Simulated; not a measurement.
Geometry optimisation: input, command and trajectory.

```yaml
crystal:
  lattice:
    - [0.0, 3.3660729031, 3.3660729031]
    - [3.3660729031, 0.0, 3.3660729031]
    - [3.3660729031, 3.3660729031, 0.0]
  atoms:
    - { symbol: Sb, position: [0.0, 0.0, 0.0] }
    - { symbol: Ru, position: [0.5, 0.5, 0.5] }
    - { symbol: Ru, position: [0.25, 0.25, 0.25] }
    - { symbol: Ru, position: [0.75, 0.75, 0.75] }
basis:
  ecutwfc: 420
kpoints:
  mp_grid: { grid: [4, 4, 4] }
hamiltonian:
  xc: pbe
scf:
  occupations: { method: gaussian, width: 0.1 }
  lower_state_search: "off"
output:
  forces: true
  stress: true
  eigenvalues: true
relax:
  adjacent_minimum: "off"
  f_tol: 0.04
  max_steps: 70
  cell: { stress_tol: 0.4 }
```

```bash
dft run input.yaml --threads 1 --pin off --max-ram 2560MiB --backend cpu --events-out ev --progress --plain --runs-dir out
```

Level of theory: DFT PBE, scalar-relativistic, plane waves, PAW.

Of 5 frames 5 are shown, positions in Å and forces in eV/Å; the SCF threshold varies from step to step. Steps run on the plane waves of an earlier cell, with a Pulay correction in the pressure. The basis is chosen afresh for the last frame, the zero of the energies, and at times for earlier ones too; energy and pressure step there, also at an unchanged geometry.

```xyz
4
Lattice="0.0000 3.3661 3.3661 3.3661 0.0000 3.3661 3.3661 3.3661 0.0000" Properties=species:S:1:pos:R:3:forces:R:3 pbc="T T T" step=1 free_energy_over_end_meV_per_atom=363.44 pressure_GPa=-26.77
Sb    0.0000    0.0000    0.0000    0.0000    0.0000    0.0000
Ru    3.3661    3.3661    3.3661    0.0000    0.0000    0.0000
Ru    1.6830    1.6830    1.6830    0.0000    0.0000    0.0000
Ru    5.0491    5.0491    5.0491    0.0000    0.0000    0.0000
4
Lattice="0.0000 3.2020 3.2020 3.2020 0.0000 3.2020 3.2020 3.2020 0.0000" Properties=species:S:1:pos:R:3:forces:R:3 pbc="T T T" step=2 free_energy_over_end_meV_per_atom=29.82 pressure_GPa=-10.66
Sb    0.0000    0.0000    0.0000    0.0000    0.0000    0.0000
Ru    3.2020    3.2020    3.2020    0.0000    0.0000    0.0000
Ru    1.6010    1.6010    1.6010    0.0000    0.0000    0.0000
Ru    4.8030    4.8030    4.8030    0.0000    0.0000    0.0000
4
Lattice="0.0000 3.1096 3.1096 3.1096 0.0000 3.1096 3.1096 3.1096 0.0000" Properties=species:S:1:pos:R:3:forces:R:3 pbc="T T T" step=3 free_energy_over_end_meV_per_atom=9.58 pressure_GPa=7.73
Sb    0.0000    0.0000    0.0000    0.0000    0.0000    0.0000
Ru    3.1096    3.1096    3.1096    0.0000    0.0000    0.0000
Ru    1.5548    1.5548    1.5548    0.0000    0.0000    0.0000
Ru    4.6644    4.6644    4.6644    0.0000    0.0000    0.0000
4
Lattice="0.0000 3.1442 3.1442 3.1442 0.0000 3.1442 3.1442 3.1442 0.0000" Properties=species:S:1:pos:R:3:forces:R:3 pbc="T T T" step=4 free_energy_over_end_meV_per_atom=-1.74 pressure_GPa=-0.20
Sb    0.0000    0.0000    0.0000    0.0000    0.0000    0.0000
Ru    3.1442    3.1442    3.1442    0.0000    0.0000    0.0000
Ru    1.5721    1.5721    1.5721    0.0000    0.0000    0.0000
Ru    4.7163    4.7163    4.7163    0.0000    0.0000    0.0000
4
Lattice="0.0000 3.1442 3.1442 3.1442 0.0000 3.1442 3.1442 3.1442 0.0000" Properties=species:S:1:pos:R:3:forces:R:3 pbc="T T T" step=5 free_energy_over_end_meV_per_atom=0.00 pressure_GPa=-0.17
Sb    0.0000    0.0000    0.0000    0.0000    0.0000    0.0000
Ru    3.1442    3.1442    3.1442    0.0000    0.0000    0.0000
Ru    1.5721    1.5721    1.5721    0.0000    0.0000    0.0000
Ru    4.7163    4.7163    4.7163    0.0000    0.0000    0.0000
```

The start puts this composition into another compound's structure type, which needn't suit it. At the end the space group is Fm-3m (tolerance 0.05 Å).

It took 6.6 s on 1 thread of AMD EPYC 7R43 64-Core Processor (Zen 3), on a shared host, peak memory 0.4 GiB.

The k mesh is coarse.